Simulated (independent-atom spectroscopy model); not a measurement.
# GdTiGe: photoelectron survey

Material: GdTiGe, density 7.224 g/cm³ (from a cell in the Crystallography Open Database). Simulated survey. Each area is atoms × Dirac-Hartree-Slater cross section × dipole angular factor (unpolarised light) × TPP-2M mean free path, with flat transmission and tabulated elemental binding energies, so there are no chemical shifts. The TPP-2M gap parameter is set to 0, which shortens the paths if the solid is an insulator. Listed are full shells bound by more than 14 eV, with kinetic energy above 150 eV and area above 1 % of the strongest (a doublet is listed only if both partners pass the cuts on binding and kinetic energy, and then whole if its stronger partner passes 1 %); Auger lines and the 2s levels of N, O and F are left out, and shallow levels are bands in real solids.

Conditions: photon energy 1253.6 eV, 45° between source and analyser.

```
binding energy (eV)  assignment  relative intensity
               20.0       Gd 5p                 7.8
               29.2    Ge 3d5/2                11.2
               29.8    Ge 3d3/2                 7.7
               32.6       Ti 3p                 9.1
               36.0       Gd 5s                 2.5
               58.7       Ti 3s                 4.3
              120.8    Ge 3p3/2                23.1
              124.9    Ge 3p1/2                12.0
              142.6       Gd 4d               100.0
              180.1       Ge 3s                 9.9
              271.0    Gd 4p3/2                29.9
              286.0    Gd 4p1/2                12.9
              378.6       Gd 4s                10.1
              453.8    Ti 2p3/2                43.1
              460.2    Ti 2p1/2                22.1
              560.9       Ti 2s                19.3
```

Q: How do the shares of the listed intensity compare with the atomic fractions?

A: Gd: 50.2 % of the intensity, 33.3 % of the atoms; Ti: 30.1 % of the intensity, 33.3 % of the atoms; Ge: 19.7 % of the intensity, 33.3 % of the atoms. Subshell cross sections and mean free paths differ from peak to peak.
